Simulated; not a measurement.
NiS in space group R3m (No. 160; Ni on 9b, S on 9b) at seven volumes, plane-wave PAW LDA, shape and atoms relaxed at each. One row is withheld.

```json
[
 {"V (Å³/atom)": "11.658", "P (GPa)": "?"},
 {"V (Å³/atom)": "12.042", "P (GPa)": "11.52"},
 {"V (Å³/atom)": "12.426", "P (GPa)": "5.25"},
 {"V (Å³/atom)": "12.811", "P (GPa)": "0.00"},
 {"V (Å³/atom)": "13.195", "P (GPa)": "-4.37"},
 {"V (Å³/atom)": "13.579", "P (GPa)": "-8.00"},
 {"V (Å³/atom)": "13.963", "P (GPa)": "-11.00"}
]
```

Fit the shown pressures and predict the withheld one.

P = (3/2)B₀(x^(7/2) − x^(5/2))[1 + (3/4)(B′ − 4)(x − 1)] with x = (V₀/V)^(2/3). Least squares on the six rows gives V₀ = 12.811 Å³/atom, B₀ = 159 GPa, B′ = 5.09. At V = 11.658, x = 1.0649 and P = 19.07 GPa. The run itself gave 19.01 GPa.

The workflow started from a Materials Project entry (that database holds measured and hypothetical structures alike); the Crystallography Open Database files this formula in space group No. 160, but the cells were not matched. Whether it is the stable phase at ambient conditions was not checked. The LDA relaxation kept the symmetry of its start; its stability against distortions is not shown here. The run is not spin-polarised.

Potentials: the later of the program's two PAW sets.
